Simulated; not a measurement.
Starting cell, TaC (rock salt):

```yaml
crystal:
  lattice:
    - [0.00000, 4.47586, 4.47586]
    - [2.23793, 0.00000, 2.23793]
    - [2.23793, 2.23793, 0.00000]
  atoms:
    - { symbol: C, position: [0.00000, 0.00000, 0.00000] }
    - { symbol: C, position: [0.50000, 0.00000, 0.00000] }
    - { symbol: Ta, position: [0.25000, 0.50000, 0.50000] }
    - { symbol: Ta, position: [0.75000, 0.50000, 0.50000] }
```

In this cell atom 1 (C, nearest neighbour Ta at 2.238 Å; its periodic images, 3.2 Å or more away, move with it) is moved by s along Cartesian [111], unit vector (0.577, 0.577, 0.577); all other atoms and the cell stay fixed.

All values below come from PBE (plane waves to 420 eV, PAW, scalar-relativistic). k mesh 7×14×14 (Γ-centred), Fermi-Dirac smearing 0.05 eV. Energies are smeared free energies. With partly filled bands, energies and forces of such displacements shift with the k mesh and the smearing. Spin-orbit coupling is left out, though Ta is heavy. TaC is run without spin polarisation. TaC was relaxed with its symmetry unable to fall. ΔE is measured from the undisplaced structure.

Problem. Give the computed ΔE (meV/cell) at s (Å) = -0.176, -0.132, -0.044, 0.044, 0.088, 0.132, 0.176, 0.220.

Solution. 
| s (Å) | ΔE (meV/cell) |
|---|---|
| -0.176 | 220 |
| -0.132 | 124 |
| -0.044 | 14 |
| 0.044 | 14 |
| 0.088 | 56 |
| 0.132 | 124 |
| 0.176 | 220 |
| 0.220 | 340 |

(A displaced cell: forces are minus the slopes of the energy, force constants its curvatures, and phonons follow from these.)
